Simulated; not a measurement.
SnS (zinc blende, F-43m) at seven volumes, plane-wave PAW HSE06, scaled uniformly. One row is withheld.

```tsv
V (Å³/atom)	P (GPa)
31.143	4.32
32.170	2.67
33.196	1.24
34.223	0.00
35.250	-1.07
36.276	-2.00
37.303	?
```

Problem. Fit the shown pressures and predict the withheld one.

Solution. P = (3/2)B₀(x^(7/2) − x^(5/2))[1 + (3/4)(B′ − 4)(x − 1)] with x = (V₀/V)^(2/3). Least squares on the six rows gives V₀ = 34.225 Å³/atom, B₀ = 38.4 GPa, B′ = 3.76. At V = 37.303, x = 0.9442 and P = -2.81 GPa. The run itself gave -2.80 GPa.

The cell is a constructed one: a structure type filled with these elements; the Crystallography Open Database copy checked does not list it. It is not the phase usual at ambient conditions (space group No. 62). The cell was relaxed with HSE06 under the symmetry of its start; its stability against distortions is not shown here. The volume moved by 21 % from the start of the relaxation. Scalar-relativistic: spin–orbit coupling is off unless named, which matters more the heavier the elements.

Potentials: the later of the program's two PAW sets.
